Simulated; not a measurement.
A starting guess for Lu:

```xyz
2
Lattice="3.5100 0.0000 0.0000 -1.7550 3.0397 0.0000 0.0000 0.0000 5.5633" Properties=species:S:1:pos:R:3 pbc="T T T"
Lu     0.0000     2.0265     4.1725
Lu     1.7550     1.0132     1.3908
```

**Question.** What pressure does DFT-LDA with PAW potentials find here?

**Answer.** -5.9 GPa.

**Question.** Cell and atoms are relaxed under the start's symmetry. What changes?

**Answer.** The volume shrinks by 12.7 % and the energy changes by -78 meV/atom; space group P6_3/mmc. Structure at the end of this first relaxation, on a coarse k-mesh:
```xyz
2
Lattice="3.3841 0.0000 0.0000 -1.6920 2.9307 0.0000 0.0000 0.0000 5.2279" Properties=species:S:1:pos:R:3 pbc="T T T"
Lu     0.0000     1.9538     3.9209
Lu     1.6920     0.9769     1.3070
```

The cell was relaxed with LDA under the symmetry of its start. Spin–orbit coupling is left out wherever it is not named.

Potentials: the later of the program's two PAW sets.
